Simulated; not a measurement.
Here is the system:

TaN:
```
TaN
1.0
    5.16331     0.00000     0.00000
   -2.58166     4.47156     0.00000
    0.00000     0.00000     2.89083
Ta N
3 3
Direct
  0.00000   0.00000   0.00000
  0.33333   0.66667   0.50000
  0.66667   0.33333   0.50000
  0.50000   0.00000   0.00000
  0.50000   0.50000   0.00000
  0.00000   0.50000   0.00000
```

This is the LDA-relaxed structure. Tensor components refer to the Cartesian frame of this cell.

Task: All from DFT-LDA with PAW potentials, unless another level is named. Give the highest zone-centre frequency.

Result: 116.5 meV.

Task: Next, the Hill bulk and shear moduli?

Result: 326 and 160 GPa.

Task: What about the elastic constants (relaxed ions, GPa)?

Result: C11 = 427, C12 = 227, C13 = 230, C33 = 819, C44 = 216.

Space group P6/mmm. The workflow started from an entry of the Crystallography Open Database (COD), which files this formula under 5 space groups. It is not the phase usual at ambient conditions (space group No. 189). Symmetry was held in the LDA relaxation. At this level the phase is dynamically unstable (imaginary phonons). The run is not spin-polarised. As this level gives no gap, shear constants depend on the k-mesh and smearing (Fermi–Dirac, 0.1 eV here). Scalar-relativistic: spin–orbit coupling is off unless named, which matters more the heavier the elements.

Potentials: the earlier of the program's two PAW sets. The files were generated under PBE; for other functionals the program regenerates the frozen cores, and for LDA and PBEsol the local potential too.
